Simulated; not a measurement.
**Hypothetical Pd (diamond): frozen-phonon scan**

Starting cell, hypothetical Pd (diamond):

```xyz
4
Lattice="0.0000 5.8092 5.8092 2.9046 0.0000 2.9046 2.9046 2.9046 0.0000" Properties=species:S:1:pos:R:3 pbc="T T T"
Pd     4.3569     4.3569     4.3569
Pd     4.3569     7.2615     7.2615
Pd     2.9046     2.9046     2.9046
Pd     2.9046     5.8092     5.8092
```

A phonon eigenvector at L = (0.5, 0.0, 0.0) is frozen into this cell: atom i moves by Q times the vector below, so Q is the largest atomic displacement, in Å. The cell is held. It is one choice among 2 degenerate patterns. (q is in reciprocal vectors of the primitive cell; the cell shown is doubled to hold the pattern.)

```json
[
 {"atom": "Pd1", "x": "0.285", "y": "-0.520", "z": "0.805"},
 {"atom": "Pd2", "x": "-0.285", "y": "0.520", "z": "-0.805"},
 {"atom": "Pd3", "x": "0.285", "y": "-0.520", "z": "0.805"},
 {"atom": "Pd4", "x": "-0.285", "y": "0.520", "z": "-0.805"}
]
```

Calculation: PBE (plane waves to 420 eV, PAW, scalar-relativistic). k mesh 7×14×14 (Γ-centred), Fermi-Dirac smearing 0.05 eV. E stands for the smeared free energy. Stress and pressure are positive under compression. With partly filled bands, energies and forces of such displacements shift with the k mesh and the smearing. Pd is run without spin polarisation. Pd was placed on the diamond prototype; in this space group it isn't among the measured cells at hand, so it is a hypothetical phase, unless it forms under other conditions; the measured ambient cells at hand have space group No. 225. Pd was relaxed with its symmetry unable to fall. ΔE is measured from the undisplaced structure.

```csv
Q (Å),ΔE (meV/cell),−dE/dQ from forces (eV/Å),P (GPa)
-0.660,-195,0.153,-4.4
-0.550,-200,-0.065,-3.6
-0.440,-179,-0.318,-2.7
-0.330,-132,-0.509,-1.7
-0.220,-73,-0.542,-0.8
-0.110,-21,-0.363,-0.2
0.000,0,0.000,0.0
0.110,-21,0.363,-0.2
0.220,-73,0.542,-0.8
0.330,-132,0.509,-1.7
0.440,-179,0.318,-2.7
0.550,-200,0.065,-3.6
0.660,-195,-0.153,-4.4
```

Derived quantities:

- Energy at Q = 0.660 Å = -195 meV/cell
- Space group of the distorted cell = P-1 (No. 2), lowered from Fd-3m
- Symmetry of the curve = even: the same for both signs
- Shape of the curve = a double well: the undisplaced structure is a maximum between two minima
- Position of the deepest minimum (fit) = 0.59 Å from zero
- Depth of the well (fit) = 201 meV/cell, cell held fixed
- Harmonic wavenumber from the curvature (finite differences) = 48i cm⁻¹
- Wavenumber by perturbation theory (DFPT in the primitive cell, on the equivalent 14×14×14 k mesh) = 48i cm⁻¹

(For displaced atoms, the force is minus the slope of the energy, and its curvature is a force constant, which sets phonon frequencies.)
